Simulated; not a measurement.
Given:

Mg₂Si (antifluorite type, space group Fm-3m)

```
CELL_PARAMETERS angstrom
      0.00000     6.36442     6.36442
      3.18221     3.18221     6.36442
      3.18221     3.18221     0.00000
ATOMIC_POSITIONS crystal
  Si 0.00000 0.00000 0.00000
  Si 0.50000 0.00000 0.00000
  Mg 0.00000 0.25000 0.25000
  Mg 0.50000 0.25000 0.25000
  Mg 0.00000 0.75000 0.75000
  Mg 0.50000 0.75000 0.75000
```

The atoms are displaced by Q × the pattern below (from a DFPT mode at X = (0.5, 0.5, 0.0), largest move 1; Q in Å), at fixed cell. (q is in reciprocal vectors of the primitive cell; the cell shown is doubled to hold the pattern.)

```csv
atom,x,y,z
Mg3,0.000,0.000,-1.000
Mg4,0.000,0.000,1.000
Mg5,0.000,0.000,-1.000
Mg6,0.000,0.000,1.000
```

Atoms not listed stay in place.

The numbers are results of PBE (plane waves to 420 eV, PAW, scalar-relativistic), not measurements. k mesh 9×9×9 (Γ-centred), Fermi-Dirac smearing 0.05 eV. The energy includes the smearing's −TS. Mg2Si was relaxed with its symmetry unable to fall. The PAW data are the program's earlier set. The zero of ΔE is the undisplaced structure.

The scan covers Q from -0.180 to 0.180 Å in 13 points.

Problem. Which space group does the distorted structure have?

Solution. P4_2/nmc (No. 137), lowered from Fm-3m.

Problem. What is the energy change at Q = 0.180 Å?

Solution. 132.1 meV/cell.

Problem. What harmonic wavenumber does the curvature at Q = 0 give?

Solution. 151 cm⁻¹.

(A displaced cell: forces are minus the slopes of the energy, force constants its curvatures, and phonons follow from these.)
